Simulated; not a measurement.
Co3C:
```yaml
crystal:
  lattice:
    - [0.00000, 2.62668, 2.62668]
    - [2.62668, 0.00000, 2.62668]
    - [2.62668, 2.62668, 0.00000]
  atoms:
    - { symbol: C, position: [0.00000, 0.00000, 0.00000], spin: 0.1 }
    - { symbol: Co, position: [0.50000, 0.50000, 0.50000], spin: 1.5 }
    - { symbol: Co, position: [0.25000, 0.25000, 0.25000], spin: 1.3 }
    - { symbol: Co, position: [0.75000, 0.75000, 0.75000], spin: 1.3 }
```

Relaxed with PBEsol. Special points in fractions of this cell's reciprocal vectors: Γ (0.000, 0.000, 0.000); X (0.500, 0.000, 0.500); U (0.625, 0.250, 0.625); K (0.375, 0.375, 0.750); L (0.500, 0.500, 0.500); W (0.500, 0.250, 0.750).

Question: List the band energies nearest the Fermi level at these points for PBEsol in a plane-wave PAW code.

Answer: In eV from the Fermi level; about four levels below and three above (degenerate sets whole), none deeper than 8.9 eV; … stands for higher levels left out; points with the same levels are listed once.

| k | below | above |
|---|---|---|
| Γ ↑ | -1.28 -1.28 -1.28 -1.21 -1.21 -0.66 | 1.34 1.34 1.34 |
| X ↑ | -1.36 -0.89 -0.75 -0.75 | 2.73 6.57 6.94 |
| U ↑ | -0.87 -0.74 -0.70 -0.70 | 3.42 6.21 6.82 |
| L ↑ | -1.52 -1.52 -1.23 -1.23 -1.03 | 1.57 1.57 1.82 |
| W ↑ | -1.46 -1.46 -1.46 -0.90 -0.90 -0.45 | 5.06 5.31 … |
| Γ ↓ | -0.41 -0.08 -0.08 -0.08 | 0.36 0.36 0.56 0.56 |
| X ↓ | -1.31 -1.31 -1.19 -0.52 -0.46 | 0.11 0.51 0.69 0.69 |
| U ↓ | -1.61 -1.03 -0.47 -0.43 | 0.19 0.67 0.71 |
| L ↓ | -2.32 -2.32 -1.37 -1.37 -1.32 | 0.04 0.04 0.23 0.23 |
| W ↓ | -0.46 -0.22 0.00 0.00 | 0.76 0.76 1.00 |

Space group Fm-3m. A made-up cell: these elements were put on the sites of a structure type; neither database checked (COD, Materials Project) lists it. Whether it is the stable phase at ambient conditions was not checked. Symmetry was held in the PBEsol relaxation; whether a distortion lowers the energy is not shown. Spin order of the final state: ferromagnetic, chosen from 3 collinear starts compared on coarse meshes (ties went to the first, and starts can fall back to one state), not a proven ground state.

Potentials: the earlier of the program's two PAW sets. The files were generated under PBE; for other functionals the program regenerates the frozen cores, and for LDA and PBEsol the local potential too.
